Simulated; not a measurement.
Scan of one atom of the cell for SiSe2 (SiS2 type, space group Ibam)

Starting cell, SiSe$_{2}$ (SiS2 type, space group Ibam):

```
SiSe2
1.0
   -3.30744     5.63456     2.96628
    3.30744    -5.63456     2.96628
    3.30744     5.63456    -2.96628
Se Si
4 2
Cartesian
  2.05619   4.39667   0.00000
 -2.05619   4.39667   2.96628
  5.36364   1.23789   0.00000
  1.25125   1.23789   2.96628
  0.00000   0.00000   1.48314
  0.00000   0.00000   4.44942
```

In each cell atom 4 (Se, nearest neighbour Si at 2.302 Å; its periodic images, 5.9 Å or more away, move with it) moves by s·(-0.544, -0.538, -0.644) (towards the nearest neighbour), the rest being held.

These are PBE (plane waves to 420 eV, PAW, scalar-relativistic) values and carry that method's errors. k mesh 6×6×6 (Γ-centred), Fermi-Dirac smearing 0.05 eV. Energies are smeared free energies. Stress and pressure are positive under compression. F∥ is the force on the atom along that direction. F⊥ is the part of the force across the line. SiSe2 was relaxed with its symmetry unable to fall. SiSe2 is known in this structure of chains, but PBE without a dispersion correction leaves the chains too far apart, so this relaxed cell is larger than the measured one. ΔE is measured from the undisplaced structure.

```csv
s (Å),ΔE (meV/cell),|F⊥| (eV/Å),F∥ (eV/Å),P (GPa)
-0.230,252,0.644,1.932,-1.30
-0.184,170,0.524,1.663,-1.10
-0.138,100,0.399,1.344,-0.87
-0.092,47,0.270,0.967,-0.61
-0.046,12,0.136,0.523,-0.32
0.000,0,0.001,0.000,0.00
0.046,14,0.139,-0.617,0.37
0.092,58,0.279,-1.344,0.78
0.138,139,0.419,-2.201,1.25
0.184,263,0.558,-3.212,1.78
0.230,438,0.696,-4.403,2.38
```

Read from the data:

| Property | Value |
|---|---|
| Energy at s = 0.230 Å | 438 meV/cell |
| Force along the line at s = -0.230 Å | 1.93 eV/Å |
| Symmetry of the curve | not even: the positive side lies higher at ±0.230 Å |
| Shape of the curve | a single well with its minimum at or next to zero displacement |
| Force constant k = d²E/ds² at s = 0 (finite differences) | 12.3 eV/Å² |
| Harmonic estimate at the end of the scan | ½ks² = 326 meV/cell against the computed 438 meV/cell, so the well is stiffer than harmonic there |

(For displaced atoms, the force is minus the slope of the energy, and its curvature is a force constant, which sets phonon frequencies.)
